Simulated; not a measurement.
## Cu started in the widest void in zincblende InAs, 65 atoms, charge 0

A calculation with the program (PAW, plane waves); the settings stand in the input.

The input as it was run:

```yaml
crystal:
  lattice:
    - [12.174675, 0.000000, 0.000000]
    - [0.000000, 12.174675, 0.000000]
    - [0.000000, 0.000000, 12.174675]
  atoms:
    - { symbol: In, position: [0.999900, 0.999186, 0.999847] }
    - { symbol: In, position: [0.999318, 0.999293, 0.500124] }
    - { symbol: In, position: [0.999973, 0.499961, 0.001238] }
    - { symbol: In, position: [0.999696, 0.499357, 0.500404] }
    - { symbol: In, position: [0.499878, 0.999904, 0.001128] }
    - { symbol: In, position: [0.499780, 0.999482, 0.500670] }
    - { symbol: In, position: [0.500293, 0.499936, 0.004532] }
    - { symbol: In, position: [0.499176, 0.499446, 0.496739] }
    - { symbol: In, position: [0.249275, 0.249053, 0.001018] }
    - { symbol: In, position: [0.246339, 0.245716, 0.495931] }
    - { symbol: In, position: [0.248851, 0.748788, 0.998890] }
    - { symbol: In, position: [0.249317, 0.750208, 0.500016] }
    - { symbol: In, position: [0.749751, 0.247462, 0.999569] }
    - { symbol: In, position: [0.750188, 0.249172, 0.499918] }
    - { symbol: In, position: [0.750628, 0.750679, 0.001404] }
    - { symbol: In, position: [0.750796, 0.750341, 0.496838] }
    - { symbol: In, position: [0.249777, 0.998567, 0.249088] }
    - { symbol: In, position: [0.249980, 0.999436, 0.750198] }
    - { symbol: In, position: [0.249945, 0.499590, 0.250199] }
    - { symbol: In, position: [0.245565, 0.498968, 0.749878] }
    - { symbol: In, position: [0.749612, 0.999731, 0.249719] }
    - { symbol: In, position: [0.750327, 0.999862, 0.750335] }
    - { symbol: In, position: [0.750435, 0.499783, 0.250364] }
    - { symbol: In, position: [0.753767, 0.500463, 0.750895] }
    - { symbol: In, position: [0.998718, 0.249778, 0.249213] }
    - { symbol: In, position: [0.999747, 0.249794, 0.750175] }
    - { symbol: In, position: [0.000348, 0.749226, 0.249683] }
    - { symbol: In, position: [0.999845, 0.750458, 0.750334] }
    - { symbol: In, position: [0.499962, 0.249855, 0.250473] }
    - { symbol: In, position: [0.499035, 0.246162, 0.750178] }
    - { symbol: In, position: [0.499845, 0.750475, 0.250503] }
    - { symbol: In, position: [0.500930, 0.753325, 0.750805] }
    - { symbol: As, position: [0.124385, 0.124332, 0.125585] }
    - { symbol: As, position: [0.124692, 0.124344, 0.626312] }
    - { symbol: As, position: [0.125877, 0.624630, 0.125622] }
    - { symbol: As, position: [0.124038, 0.625641, 0.624668] }
    - { symbol: As, position: [0.624712, 0.125296, 0.125905] }
    - { symbol: As, position: [0.625537, 0.124344, 0.624884] }
    - { symbol: As, position: [0.625904, 0.625962, 0.126294] }
    - { symbol: As, position: [0.624434, 0.624164, 0.626503] }
    - { symbol: As, position: [0.374361, 0.374016, 0.125919] }
    - { symbol: As, position: [0.373658, 0.373995, 0.624827] }
    - { symbol: As, position: [0.374854, 0.873489, 0.124021] }
    - { symbol: As, position: [0.374587, 0.874861, 0.625079] }
    - { symbol: As, position: [0.873649, 0.374870, 0.124069] }
    - { symbol: As, position: [0.875159, 0.374231, 0.625014] }
    - { symbol: As, position: [0.875787, 0.875376, 0.126102] }
    - { symbol: As, position: [0.874049, 0.874087, 0.625309] }
    - { symbol: As, position: [0.376016, 0.123652, 0.374397] }
    - { symbol: As, position: [0.374071, 0.124120, 0.876412] }
    - { symbol: As, position: [0.374149, 0.625755, 0.374832] }
    - { symbol: As, position: [0.377614, 0.622095, 0.873074] }
    - { symbol: As, position: [0.874973, 0.124587, 0.375016] }
    - { symbol: As, position: [0.875916, 0.124726, 0.874946] }
    - { symbol: As, position: [0.876214, 0.624259, 0.375092] }
    - { symbol: As, position: [0.875725, 0.626031, 0.876663] }
    - { symbol: As, position: [0.124181, 0.375663, 0.374576] }
    - { symbol: As, position: [0.124101, 0.373969, 0.876612] }
    - { symbol: As, position: [0.124692, 0.874959, 0.375102] }
    - { symbol: As, position: [0.125396, 0.875224, 0.874998] }
    - { symbol: As, position: [0.625802, 0.374301, 0.375052] }
    - { symbol: As, position: [0.623150, 0.376946, 0.873991] }
    - { symbol: As, position: [0.624619, 0.875838, 0.375330] }
    - { symbol: As, position: [0.626037, 0.875713, 0.876645] }
    - { symbol: Cu, position: [0.500308, 0.496839, 0.742732], spin: 1 }
  symmetry: { detect: false }
kpoints:
  mp_grid: { grid: [1, 1, 1], shift: [0.25, 0.25, 0.25] }
hamiltonian:
  xc: pbesol
magnetization:
  spin_polarized: true
scf:
  occupations: { method: fermi_dirac, width: 0.01 }
neb:
  images: 5
  f_tol: 0.06
  max_iterations: 90
  relax_end_points: true
  final_atoms:
    - { symbol: In, position: [0.999900, 0.999186, 0.999847] }
    - { symbol: In, position: [0.999318, 0.999293, 0.500124] }
    - { symbol: In, position: [0.999973, 0.499961, 0.001238] }
    - { symbol: In, position: [0.999696, 0.499357, 0.500404] }
    - { symbol: In, position: [0.499878, 0.999904, 0.001128] }
    - { symbol: In, position: [0.499780, 0.999482, 0.500670] }
    - { symbol: In, position: [0.500293, 0.499936, 0.004532] }
    - { symbol: In, position: [0.499176, 0.499446, 0.496739] }
    - { symbol: In, position: [0.249275, 0.249053, 0.001018] }
    - { symbol: In, position: [0.246339, 0.245716, 0.495931] }
    - { symbol: In, position: [0.248851, 0.748788, 0.998890] }
    - { symbol: In, position: [0.249317, 0.750208, 0.500016] }
    - { symbol: In, position: [0.749751, 0.247462, 0.999569] }
    - { symbol: In, position: [0.750188, 0.249172, 0.499918] }
    - { symbol: In, position: [0.750628, 0.750679, 0.001404] }
    - { symbol: In, position: [0.750796, 0.750341, 0.496838] }
    - { symbol: In, position: [0.249777, 0.998567, 0.249088] }
    - { symbol: In, position: [0.249980, 0.999436, 0.750198] }
    - { symbol: In, position: [0.249945, 0.499590, 0.250199] }
    - { symbol: In, position: [0.245565, 0.498968, 0.749878] }
    - { symbol: In, position: [0.749612, 0.999731, 0.249719] }
    - { symbol: In, position: [0.750327, 0.999862, 0.750335] }
    - { symbol: In, position: [0.750435, 0.499783, 0.250364] }
    - { symbol: In, position: [0.753767, 0.500463, 0.750895] }
    - { symbol: In, position: [0.998718, 0.249778, 0.249213] }
    - { symbol: In, position: [0.999747, 0.249794, 0.750175] }
    - { symbol: In, position: [0.000348, 0.749226, 0.249683] }
    - { symbol: In, position: [0.999845, 0.750458, 0.750334] }
    - { symbol: In, position: [0.499962, 0.249855, 0.250473] }
    - { symbol: In, position: [0.499035, 0.246162, 0.750178] }
    - { symbol: In, position: [0.499845, 0.750475, 0.250503] }
    - { symbol: In, position: [0.500930, 0.753325, 0.750805] }
    - { symbol: As, position: [0.124385, 0.124332, 0.125585] }
    - { symbol: As, position: [0.124692, 0.124344, 0.626312] }
    - { symbol: As, position: [0.125877, 0.624630, 0.125622] }
    - { symbol: As, position: [0.124038, 0.625641, 0.624668] }
    - { symbol: As, position: [0.624712, 0.125296, 0.125905] }
    - { symbol: As, position: [0.625537, 0.124344, 0.624884] }
    - { symbol: As, position: [0.625904, 0.625962, 0.126294] }
    - { symbol: As, position: [0.624434, 0.624164, 0.626503] }
    - { symbol: As, position: [0.374361, 0.374016, 0.125919] }
    - { symbol: As, position: [0.373658, 0.373995, 0.624827] }
    - { symbol: As, position: [0.374854, 0.873489, 0.124021] }
    - { symbol: As, position: [0.374587, 0.874861, 0.625079] }
    - { symbol: As, position: [0.873649, 0.374870, 0.124069] }
    - { symbol: As, position: [0.875159, 0.374231, 0.625014] }
    - { symbol: As, position: [0.875787, 0.875376, 0.126102] }
    - { symbol: As, position: [0.874049, 0.874087, 0.625309] }
    - { symbol: As, position: [0.376016, 0.123652, 0.374397] }
    - { symbol: As, position: [0.374071, 0.124120, 0.876412] }
    - { symbol: As, position: [0.374149, 0.625755, 0.374832] }
    - { symbol: As, position: [0.377614, 0.622095, 0.873074] }
    - { symbol: As, position: [0.874973, 0.124587, 0.375016] }
    - { symbol: As, position: [0.875916, 0.124726, 0.874946] }
    - { symbol: As, position: [0.876214, 0.624259, 0.375092] }
    - { symbol: As, position: [0.875725, 0.626031, 0.876663] }
    - { symbol: As, position: [0.124181, 0.375663, 0.374576] }
    - { symbol: As, position: [0.124101, 0.373969, 0.876612] }
    - { symbol: As, position: [0.124692, 0.874959, 0.375102] }
    - { symbol: As, position: [0.125396, 0.875224, 0.874998] }
    - { symbol: As, position: [0.625802, 0.374301, 0.375052] }
    - { symbol: As, position: [0.623150, 0.376946, 0.873991] }
    - { symbol: As, position: [0.624619, 0.875838, 0.375330] }
    - { symbol: As, position: [0.626037, 0.875713, 0.876645] }
    - { symbol: Cu, position: [0.625308, 0.621839, 0.867732], spin: 1 }
```

Launch command:

```sh
dft run in.yaml --threads 4 --pin off --max-ram 42750MiB --runs-dir r --events-out ev --progress --plain --backend cuda --devices 0, --max-vram 37GiB
```

The end of the output:

```
  atom  36  As     0.00014492    -0.00045102    -0.00001046
  atom  37  As     0.00002376     0.00020415     0.00027560
  atom  38  As    -0.00017198     0.00028652    -0.00059887
  atom  39  As    -0.00027117    -0.00000222    -0.00057552
  atom  40  As     0.00061813    -0.00016286    -0.00021560
  atom  41  As     0.00014325     0.00034153    -0.00070973
  atom  42  As    -0.00184086    -0.00285739    -0.00294233
  atom  43  As     0.00039400     0.00075828     0.00054513
  atom  44  As     0.00021958    -0.00075005     0.00013797
  atom  45  As     0.00080551     0.00037062     0.00109710
  atom  46  As    -0.00020691     0.00034814     0.00009769
  atom  47  As     0.00061999     0.00055860     0.00023945
  atom  48  As     0.00080506     0.00115546     0.00108870
  atom  49  As     0.00077784     0.00098008     0.00084113
  atom  50  As    -0.00067443     0.00001704     0.00032412
  atom  51  As    -0.00054244     0.00019102     0.00016881
  atom  52  As    -0.00017609     0.00029231     0.00035303
  atom  53  As    -0.00019976     0.00009997    -0.00015862
  atom  54  As    -0.00003578     0.00037678     0.00010360
  atom  55  As     0.00021967    -0.00039885     0.00028602
  atom  56  As    -0.00016529     0.00012130    -0.00029968
  atom  57  As     0.00068073     0.00062099     0.00062213
  atom  58  As    -0.00012400    -0.00004688    -0.00021263
  atom  59  As     0.00006985    -0.00011143    -0.00034455
  atom  60  As     0.00059248     0.00001830     0.00022042
  atom  61  As     0.00012301    -0.00067168     0.00024563
  atom  62  As     0.00049165    -0.00031015    -0.00051836
  atom  63  As    -0.00036366     0.00038899     0.00027840
  atom  64  As     0.00032176    -0.00086998     0.00002255
  atom  65  Cu     0.00071284     0.00081845     0.00091813
  max |Σ_I F_I| component: 1.09e-5 eV/Å
End of that report.
Error: Image 6 of the NEB, an end point, was to be relaxed (`neb.relax_end_points`), and it is not shown to lie in another minimum than the other end point. Relax both end points, each by itself: where they come to one geometry there is no path between them; else run the band between what they come to
```

Timing: the PBEsol path search behind this (65 atoms in its input) lasted 2.5 min of wall time on one NVIDIA H100 GPU, with 4 threads of AMD EPYC 7R13. The host was shared with other jobs. The program was a development build.
